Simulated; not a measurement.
## Is this BeBr3 stable against decomposition?

Level of theory: DFT PBE, scalar-relativistic, plane waves, PAW. Settings: cutoff 420 eV, Γ-centred meshes spaced at most about 0.3 Å⁻¹, and about 0.25 Å⁻¹ or finer for metals (2π included), Gaussian smearing. No spin polarisation.

Energies over the elements count from the elements' standard structures at the same level, with no fitted energy shifts. The references include crystalline Br.

Temperature and zero-point effects are left out. Weakly bound directions are ill-defined at this level, which has no dispersion term (BeBr3 P4/nmm, BeBr2 Ibam). The reference form of Br is held partly by dispersion forces, which this level lacks.

The competitors are the elements and 1 reference phase of this chemical system (from databases or known types: BeBr2), relaxed at the same level; other known phases may be missing.

The candidate was reached from: perovskite family, tilts a0a0a0, antipolar shifts.

```yaml
crystal:
  lattice:
    - [6.37714, 0.00000, 0.00000]
    - [0.00000, 6.37714, 0.00000]
    - [0.00000, 0.00000, 7.06679]
  atoms:
    - { symbol: Be, position: [0.50000, 0.00000, 0.13190] }
    - { symbol: Be, position: [0.00000, 0.50000, 0.86810] }
    - { symbol: Br, position: [0.75000, 0.75000, 0.00000] }
    - { symbol: Br, position: [0.75000, 0.25000, 0.00000] }
    - { symbol: Br, position: [0.50000, 0.00000, 0.41799] }
    - { symbol: Br, position: [0.25000, 0.25000, 0.00000] }
    - { symbol: Br, position: [0.25000, 0.75000, 0.00000] }
    - { symbol: Br, position: [0.00000, 0.50000, 0.58201] }
```

Task: Is it stable, and against what?

Result: Not stable. Its formation energy is -0.355 eV/atom. The lowest competing mixture at this composition is this:

```
phase    space group             source  share of atoms  ΔE_f (eV/atom)
   Br              -            element          0.2500           0.000
BeBr2  Ibam (No. 72)  Materials Project          0.7500          -1.043
```

The mixture lies at -0.782 eV/atom, and the candidate lies 0.43 eV/atom above it. The candidate matches no cell in the subsets of the Crystallography Open Database and the Materials Project at hand. A phase this far over the hull is unlikely to be made.
